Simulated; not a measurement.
Relaxed candidate structures of In:

**A**
```
In
1.0
    6.00497     0.00000     0.00000
    0.00000     6.00497     0.00000
    0.00000     0.00000     6.00497
In
8
Direct
  0.25000   0.00000   0.50000
  0.75000   0.00000   0.50000
  0.00000   0.50000   0.25000
  0.00000   0.50000   0.75000
  0.50000   0.25000   0.00000
  0.50000   0.75000   0.00000
  0.00000   0.00000   0.00000
  0.50000   0.50000   0.50000
```

**B**
```
In
1.0
    2.39210     1.38108     1.39811
   -2.39210     1.38108     1.39811
    0.00000    -2.76216     1.39811
In
1
Cartesian
  0.00000   0.00000   0.00000
```

**C**
```xyz
1
Lattice="2.7465 -1.6479 0.0000 2.7465 1.6479 0.0000 -0.7927 0.0000 2.9664" Properties=species:S:1:pos:R:3 pbc="T T T"
In    -0.3964     0.0000     1.4832
```

**D**
```
In
1.0
    4.99858     0.00000     0.00000
   -2.49929     4.32889     0.00000
    0.00000     0.00000     5.95166
In
4
Direct
  0.00000   0.00000   0.25000
  0.00000   0.00000   0.75000
  0.33333   0.66667   0.25000
  0.66667   0.33333   0.75000
```

Rank these by energy per atom (lowest first), as r2SCAN (plane waves to 500 eV, PAW, scalar-relativistic) gives it.

C (reference), B (+0.02 eV/atom), A (+0.05 eV/atom), D (+0.13 eV/atom)

The lowest structure calculated, P2₁2₁2 (nearly P4₂2₁2), oP8, is not among these; it lies under 0.01 eV/atom below the lowest of them. Probably no minimum, since a slightly shaken restart fell lower: P6₃/mmc, hP4 (by 0.14 eV/atom, to P2₁2₁2). 1 run with a doubtful electronic state, a coarser numerical grid, an end not at rest or a source that can't be used is left out. Each run could gain symmetry but not lose that of its start, so entries can be saddle points. All of these are generated cells (placed on structure types, drawn at random, substituted or restacked) that were not matched to a known phase here. The real structure of this composition may not be among these. Energies are at zero temperature and pressure, without zero-point motion. No spin polarisation in the result.
